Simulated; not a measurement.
An 8-atom cell of CaTiN2 from a published structure at its r2SCAN geometry, run at 2 levels of theory. Computed at 0 K without zero-point motion; spin polarisation is off.

The r2SCAN input:
```yaml
crystal:
  lattice:
    - [3.6369093536, 0.0, 0.0]
    - [0.0, 3.9021157788, 0.0]
    - [0.0, 0.0, 7.52974239]
  atoms:
    - { symbol: Ca, position: [0.0, 0.5, 0.8497053025] }
    - { symbol: Ca, position: [0.5, 0.0, 0.1502946975] }
    - { symbol: Ti, position: [0.0, 0.5, 0.4074256569] }
    - { symbol: Ti, position: [0.5, 0.0, 0.5925743431] }
    - { symbol: "N", position: [0.5, 0.5, 0.5242280031] }
    - { symbol: "N", position: [0.0, 0.0, 0.4757719969] }
    - { symbol: "N", position: [0.0, 0.5, 0.1638181599] }
    - { symbol: "N", position: [0.5, 0.0, 0.8361818401] }
kpoints:
  mp_grid: { grid: [8, 6, 4] }
  band_path:
    path:
      - [0.0, 0.0, 0.0]
      - [0.5, 0.0, 0.0]
      - [0.5, 0.5, 0.0]
      - [0.0, 0.5, 0.0]
      - [0.0, 0.0, 0.5]
      - [0.5, 0.0, 0.5]
      - [0.5, 0.5, 0.5]
      - [0.0, 0.5, 0.5]
      - [0.0, 0.0, -0.002604]
    npoints: 1
hamiltonian:
  xc: r2scan
scf:
  occupations: { method: fixed }
  n_extra_bands: 6
output:
  forces: true
  stress: true
  eigenvalues: true
```

Main results, then, where recorded, the levels near the gap in eV from the Fermi energy (columns number the bands from 0), one row a point of the path (Γ, X, S, Y, Z, U, R, T, (0, 0, -0.003)):
```
Crystal: 8 atoms, lattice volume = 106.859 Å³
Symmetry: 8 space group operations
Space group: Pmmn (ITA 59)
```
```
Basis set: ecut = 500 eV, 2717 PW (Γ)
Bands: 38, of which v1, the nominal top of the filled ones, is band 32 counted from 1 (31 counted from 0)
k-points: 60 of 192
Free energy (F): -10204.491118 eV
Fermi energy:    9.833000 eV
--- Forces (eV/Å), atoms counted from 1 ---
  atom   1  Ca      0.00000      0.00000    -0.00346
  atom   2  Ca      0.00000      0.00000      0.00346
  atom   3  Ti      0.00000      0.00000      0.00141
  atom   4  Ti      0.00000      0.00000    -0.00141
  atom   5  N       0.00000      0.00000    -0.00022
  atom   6  N       0.00000      0.00000      0.00022
  atom   7  N       0.00000      0.00000      0.00276
  atom   8  N       0.00000      0.00000    -0.00276
--- Stress (GPa, compression-positive) ---
       -0.024129       0.000000       0.000000
        0.000000       0.010862       0.000000
        0.000000       0.000000       0.015957
  P = ⅓ Tr σ = 0.0009 GPa (0.009 kbar)
```
```tsv
band_29	band_30	band_31	band_32	band_33	band_34
-0.748	-0.097	0.000	1.096	2.869	3.398
-1.702	-1.691	-1.691	2.591	2.591	3.224
-1.642	-0.414	-0.414	2.367	2.367	2.372
-1.447	-1.153	-1.153	3.147	3.147	3.262
-0.650	-0.248	-0.174	1.099	3.209	3.286
-1.715	-1.574	-1.574	2.577	2.577	3.289
-1.667	-0.941	-0.941	2.765	2.765	2.905
-1.777	-1.203	-1.203	3.307	3.307	3.352
-0.748	-0.097	0.000	1.096	2.869	3.398
```

With r2SCAN the gap is 1.10 eV and direct, at Γ. The lowest empty level at Z lies only 4 meV higher, so the place of the conduction bottom isn't settled.

HSE06. Against the first input these blocks differ (the band path and keys that only write files left aside):
```yaml
kpoints:
  mp_grid: { grid: [4, 4, 2] }
hamiltonian:
  xc: hse06
```

```
Basis set: ecut = 420 eV, 2077 PW (Γ)
Bands: 38, of which v1, the nominal top of the filled ones, is band 32 counted from 1 (31 counted from 0)
k-points: 18 of 32
Exchange kernel: α = 0.2500, screened, ω = 0.2079 Å⁻¹, Wigner–Seitz truncation, v(0) = 1028.0202 eV·Å³, q-mesh 4×4×2
hybrid outer 1: dexx = +6.198e-2 eV, tail = 1.45e-4 eV
hybrid outer 2: dexx = +3.531e-6 eV, tail = 6.03e-8 eV, Δε = 1.98e-3 eV, ΔF = 2.00e-2 eV/Å
hybrid outer 3: dexx = +4.409e-9 eV, tail = 1.01e-9 eV, Δε = 1.04e-4 eV, ΔF = 9.62e-5 eV/Å
Free energy (F): -10180.625337 eV
Fermi energy:    9.439255 eV
--- Forces (eV/Å), atoms counted from 1 ---
  atom   1  Ca      0.00000      0.00000      0.03809
  atom   2  Ca      0.00000      0.00000    -0.03809
  atom   3  Ti      0.00000      0.00000    -0.26011
  atom   4  Ti      0.00000      0.00000      0.26011
  atom   5  N       0.00000      0.00000    -0.03124
  atom   6  N       0.00000      0.00000      0.03124
  atom   7  N       0.00000      0.00000      0.38038
  atom   8  N       0.00000      0.00000    -0.38038
--- Stress (GPa, compression-positive) ---
       -0.929795       0.000000       0.000000
        0.000000      -1.070838       0.000000
        0.000000       0.000000      -1.775340
  P = ⅓ Tr σ = -1.2587 GPa (-12.587 kbar)
```
```tsv
band_29	band_30	band_31	band_32	band_33	band_34
-0.853	-0.149	0.000	1.852	3.608	4.321
-1.892	-1.837	-1.837	3.319	3.319	4.242
-1.906	-0.422	-0.422	3.034	3.034	3.096
-1.601	-1.250	-1.250	3.995	3.995	4.313
-0.729	-0.267	-0.220	1.857	3.983	4.098
-1.858	-1.756	-1.756	3.290	3.290	4.297
-1.915	-0.997	-0.997	3.477	3.477	3.708
-1.949	-1.297	-1.297	4.142	4.142	4.420
-0.853	-0.149	0.000	1.852	3.608	4.321
```

With HSE06 the gap is 1.85 eV and direct, at Γ. The lowest empty level at Z lies only 4 meV higher, so the place of the conduction bottom isn't settled. The mean pressure at these positions is -1.3 GPa, compression counted positive. (The program warns that its thresholds are loose for a hybrid's stress.)

The hybrids run on coarser meshes, which limits their stresses and small splittings of levels.

Totals of different functionals can't be compared.

Timing: 5 timed runs behind this (inputs of 8 atoms) took 15 to 79 s of wall time each (median 44 s), on 2 threads of AMD EPYC 7R13 (Zen 3), plus one NVIDIA H100 GPU for one of the runs. For example: r2SCAN single point, 21 s on 2 threads; HSE06 single point, 44 s on one NVIDIA H100 GPU, with 2 threads; r2SCAN relaxation, 79 s on 2 threads. Launch command of the longest: `dft run input.yaml --threads 2 --pin off --max-ram 29491MiB --backend cpu --events-out ev --progress --plain --runs-dir out`. Each time covers all that its run computed. The hosts were shared, so the times are rough. The program was a development build.
